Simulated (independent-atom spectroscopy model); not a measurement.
IO₂: microprobe k-ratios

Material: IO₂, density 5.375 g/cm³ (from a DFT-relaxed cell). k-ratios are calculated against notional pure-element standards by Monte Carlo with 8000 tracks; absorption is included, secondary fluorescence is not, and H to Be give no line. Absorption of lines under 1 keV comes from tables that are poor there, so their k-ratios are uncertain by tens of per cent; lines near an edge of the matrix are ill-defined too.

Beam 10 keV at normal incidence, take-off angle 40°.

| line | mass share (%) | k-ratio | k / mass fraction | escaping fraction | mean depth (nm) |
| --- | --- | --- | --- | --- | --- |
| I Lα | 79.9 | 0.712 | 0.89 | 0.97 | 130 |
| O Kα | 20.1 | 0.219 | 1.09 | 0.66 | 180 |

Run: 0.44 s of CPU time on 1 thread of Intel(R) Xeon(R) Processor @ 2.60GHz (shared host), peak memory 0.87 GiB. The time includes the standards where they had not yet been cached.
